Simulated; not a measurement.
With PBEsol in a plane-wave PAW code, W in the cubic phase (Fd-3m; W on 8a, W on 16d) relaxes to a = 7.317 Å.

Electronic character: metallic (no gap).

The bulk modulus is 293 GPa.

The start of the workflow was typed in or built on a structure type; neither database checked (COD, Materials Project) lists it. It is not the phase usual at ambient conditions (space group No. 229). The cell was relaxed with PBEsol under the symmetry of its start; its stability against distortions is not shown here. The run is not spin-polarised. Scalar-relativistic: spin–orbit coupling is off unless named, which matters more the heavier the elements.

Potentials: the earlier of the program's two PAW sets. The files were generated under PBE; for other functionals the program regenerates the frozen cores, and for LDA and PBEsol the local potential too.
